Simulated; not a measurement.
**Calculated electric field gradients for Li3BiP2O8**

The cell is a Materials Project structure (computed, not necessarily an observed phase), ions relaxed with PBE at fixed cell.

```cif
data_Li3BiP2O8
_symmetry_space_group_name_H-M 'C2/m'
_symmetry_Int_Tables_number 12
_cell_length_a 8.6889
_cell_length_b 5.7416
_cell_length_c 6.3810
_cell_angle_alpha 90.000
_cell_angle_beta 92.159
_cell_angle_gamma 90.000
loop_
_atom_site_label
_atom_site_type_symbol
_atom_site_symmetry_multiplicity
_atom_site_Wyckoff_symbol
_atom_site_fract_x
_atom_site_fract_y
_atom_site_fract_z
Li1 Li 4 i 0.6606 0.0000 0.7999
Li2 Li 2 a 0.0000 0.0000 0.0000
Bi Bi 2 c 0.0000 0.0000 0.5000
P P 4 i 0.6452 0.0000 0.2588
O7 O 4 i 0.2364 0.0000 0.9123
O8 O 4 i 0.2765 0.0000 0.5167
O9 O 8 j 0.5338 0.7835 0.2347
```

One atom of each set is listed; the run and its k-mesh use a cell of 14 atoms with edges of 5.21, 5.21, 6.38 Å.

All values are calculated (DFT, r2SCAN, plane waves and PAW, scalar-relativistic, 500 eV cutoff, Γ-centred 4×4×3 k-points, Fermi–Dirac smearing 0.02 eV), not measured.

V_zz is the principal component of the electric field gradient with the largest magnitude, η = (V_xx − V_yy)/V_zz and C_Q = eQV_zz/h.

⁶Li: I = 1, Q = -0.8080 mb; Bi-209: I = 9/2, Q = -516.0 mb; 17O: I = 5/2, Q = -25.58 mb. Q values from Pyykkö, Mol. Phys. 116, 1328 (2018).

| site | atoms | first shell | V_xx, V_yy, V_zz (10²¹ V/m²) | η | C_Q (MHz) |
| --- | --- | --- | --- | --- | --- |
| Li1 | 2 | 4 O at 2.01–2.11 Å; also 6 O at 3.03–3.27 Å | 0.077, 0.12, -0.20 | 0.22 | 0.004 |
| Li2 | 1 | 6 O at 2.15–2.22 Å | -0.079, -0.081, 0.16 | 0.01 | -0.003 |
| Bi | 1 | 6 O at 2.37–2.40 Å | -6.00, -8.49, 14.49 | 0.17 | -181 |
| P | 2 | 4 O at 1.53–1.58 Å | 0.81, 1.40, -2.22 | 0.27 | – |
| O7 | 2 | 1 P at 1.53 Å, 2 Li at 2.01–2.15 Å; also 2 Li at 3.03 Å, 1 Bi at 3.28 Å | -3.16, -5.61, 8.77 | 0.28 | -5.42 |
| O8 | 2 | 1 P at 1.56 Å, 1 Li at 2.11 Å; also 1 Bi at 2.40 Å | -1.85, -7.26, 9.10 | 0.59 | -5.63 |
| O9 | 4 | 1 P at 1.58 Å, 2 Li at 2.10–2.22 Å; also 1 Bi at 2.37 Å, 2 Li at 3.13–3.27 Å | -3.42, -5.72, 9.14 | 0.25 | -5.65 |

At O7 and O9 V_zz points along its shortest bond, to P (within 9°) in each case. At Li1 V_zz points along its shortest bond, to O (within 3°). 

P has no stable isotope with a ground-state quadrupole moment in the table, so no C_Q is given.

At this cell the principal stresses reach 5 GPa in size with r2SCAN, which can matter for small gradients. The largest force is 0.6 eV/Å, so the atoms aren't at the calculated equilibrium and relaxing them would move these values. Spin–orbit coupling is left out, which by the program's warning shifts gradients at and beside Bi by some per cent, and by up to a factor of two. With these PAW files V_zz is typically within 2 to 3 % of all-electron values, but misses above 10 % occur on Li.

Cost: the run behind this (14 atoms in its input) took 25 s (wall time) on one thread of Arm Neoverse V2. Command: `dft run input.yaml --threads 1 --pin off --max-ram 2560MiB --backend cpu --events-out ev --progress --plain --runs-dir out`. The host was shared, and the program was a development build.
